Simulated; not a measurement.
YSiNO2:
```
CELL_PARAMETERS angstrom
      3.57481     0.00000     0.00000
      0.00000     3.57481     0.00000
      0.00000     0.00000     3.68476
ATOMIC_POSITIONS crystal
  Y  0.00000 0.00000 0.50000
  Si 0.50000 0.50000 0.00000
  N  0.50000 0.50000 0.50000
  O  0.50000 0.00000 0.00000
  O  0.00000 0.50000 0.00000
```

Relaxed with PBEsol. Special points in fractions of this cell's reciprocal vectors: Γ (0.000, 0.000, 0.000); X (0.000, 0.500, 0.000); M (0.500, 0.500, 0.000); Z (0.000, 0.000, 0.500); R (0.000, 0.500, 0.500); A (0.500, 0.500, 0.500).

Q: List the band energies nearest the valence-band maximum at these points for DFT-PBEsol with PAW potentials.

A: In eV from the valence-band maximum; about four levels below and three above (degenerate sets whole), none deeper than 8.9 eV; points with the same levels are listed once.

```
k                          below                above
-  -----------------------------  -------------------
Γ  -3.46 -3.46 -1.54 -0.56 -0.56       1.51 1.73 2.72
X        -4.69 -3.51 -2.55 -1.87       4.00 4.17 5.29
M        -4.88 -2.31 -1.88 -1.88  4.66 5.28 6.15 6.15
Z        -3.87 -3.87 -1.79 -1.79       4.04 4.25 4.29
R        -4.16 -3.35 -3.01 -0.68       4.41 4.84 6.15
A          -2.46 -2.15 0.00 0.00       3.34 3.34 5.25
```

Space group P4/mmm. The start of the workflow was typed in or built on a structure type; neither database checked (COD, Materials Project) lists it. COD files the formula under space group No. 15, 63, so this cell is another polymorph or a model. Its standing as an ambient phase is unchecked. The PBEsol relaxation kept the symmetry of its start. At this level the phase is dynamically unstable (imaginary phonons). No spin polarisation was allowed. Scalar-relativistic: spin–orbit coupling is off unless named, which matters more the heavier the elements.

Potentials: the earlier of the program's two PAW sets. The files were generated under PBE; for other functionals the program regenerates the frozen cores, and for LDA and PBEsol the local potential too.
